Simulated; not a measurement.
Hf2SnC (space group P6_3/mmc)

```
CELL_PARAMETERS angstrom
      3.27421     0.00000     0.00000
     -1.63710     2.83555     0.00000
      0.00000     0.00000    14.25653
ATOMIC_POSITIONS crystal
  Hf 0.33333 0.66667 0.08514
  Hf 0.66667 0.33333 0.91486
  Hf 0.66667 0.33333 0.58514
  Hf 0.33333 0.66667 0.41486
  Sn 0.33333 0.66667 0.75000
  Sn 0.66667 0.33333 0.25000
  C  0.00000 0.00000 0.00000
  C  0.00000 0.00000 0.50000
```

The slice is a (0001) plane (indices of the conventional cell) through the point (0.667, 0.333, 0.915) (fractional), spanned by u = [110] and v = [1 -1 0] in vectors of this cell: u (3.27 Å) and v (5.67 Å, at 90° to u). It covers one period; positions are fractions (u, v).

All values below come from LDA (plane waves to 420 eV, PAW, scalar-relativistic). k mesh 16×16×4. These are valence fields of a PAW run, semicore shells included where kept as valence: close to a nucleus they are smooth pseudo fields. Hf2SnC is run without spin polarisation. Hf2SnC was relaxed with its symmetry unable to fall. Spin-orbit coupling is left out, though Hf is heavy. This structure of Hf2SnC comes from the Materials Project and wasn't matched to a measured cell, so whether it has been observed is unchecked.

Sketch the electrostatic potential energy of an electron, from the cell's mean on this plane as a map.


```
|xxxxxxxx00116688661100xxxxxx|
|xxxxxxxx00337799773300xxxxxx|
|xxxxxx000066889988660000xxxx|
|0000000055889999998855000000|
|0011335577889999998877553311|
|6666777777777777777777777766|
|9988887755332211223355778888|
|9999774400000000000000447799|
|9988550000xxxxxxxxxx00005588|
|88773300xxxxxxxxxxxxxx003377|
|88661100xxxxxxxxxxxxxx001166|
|77660000xxxxxxxxxxxxxx000066|
|88661100xxxxxxxxxxxxxx001166|
|99773300xxxxxxxxxxxxxx003377|
|9988660000xxxxxxxxxx00006688|
|9999885500000000000000558899|
|9999887755331100113355778899|
|7777777777776666667777777777|
|1122335577888899888877553322|
|0000000044779999997744000000|
|xxxxxx000055889988550000xxxx|
|xxxxxxxx00337788773300xxxxxx|
|xxxxxxxx00116688661100xxxxxx|
|xxxxxxxx00006677660000xxxxxx|
```
Scale: ten equal steps from 0.00 (start of '0') to 8.68 (end of '9'), in the order '0123456789'. Values: electrostatic potential energy of an electron, from the cell's mean, in eV. The map has 14 points along u (two characters each, u = 0 at the left) and 24 along v (v = 0 in the bottom row). Points within 0.9 Å of a nucleus are blanked (x), as the pseudised field means little there. Values under 0 eV are set to 0. The zero, the cell's mean, hangs on the PAW cores.
